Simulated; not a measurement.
CaSnF6:
```
CELL_PARAMETERS angstrom
      2.62101     1.51324     4.95604
     -2.62101     1.51324     4.95604
      0.00000    -3.02648     4.95604
ATOMIC_POSITIONS crystal
  Ca 0.00000 0.00000 0.00000
  Sn 0.50000 0.50000 0.50000
  F  0.59563 0.26558 0.87094
  F  0.40437 0.73442 0.12906
  F  0.26558 0.87094 0.59563
  F  0.73442 0.12906 0.40437
  F  0.87094 0.59563 0.26558
  F  0.12906 0.40437 0.73442
```

Relaxed with LDA. Special points in fractions of this cell's reciprocal vectors: Γ (0.000, 0.000, 0.000); T (0.500, 0.500, 0.500); H2 (0.771, 0.229, 0.500); H0 (0.500, -0.229, 0.229); L (0.500, 0.000, 0.000); S0 (0.364, -0.364, 0.000); S2 (0.636, 0.000, 0.364); F (0.500, 0.000, 0.500).

Q: List the band energies nearest the valence-band maximum at these points for plane-wave PAW LDA.

A: In eV from the valence-band maximum; about four levels below and three above (degenerate sets whole), none deeper than 8.9 eV; points with the same levels are listed once.

```tsv
k	below	above
Γ	-0.20 -0.20 -0.04 -0.04	5.72 10.08 10.08
T	-0.26 -0.26 -0.01 -0.01	6.81 9.36 9.98 9.98
H2	-0.36 -0.20 -0.09 -0.07	6.90 9.91 9.96
L	-0.33 -0.11 -0.06 -0.01	7.01 9.51 9.98
S0	-0.37 -0.16 -0.11 -0.04	6.90 9.91 9.98
F	-0.34 -0.33 -0.21 -0.06	6.75 9.88 10.03
```

Space group R-3. The first step of the workflow began from a Materials Project structure, measured or hypothetical; the Crystallography Open Database copy checked does not list it. Whether it is the stable phase at ambient conditions was not checked. The LDA relaxation kept the symmetry of its start; its stability against distortions is not shown here. Scalar-relativistic: spin–orbit coupling is off unless named, which matters more the heavier the elements.

Potentials: the later of the program's two PAW sets.
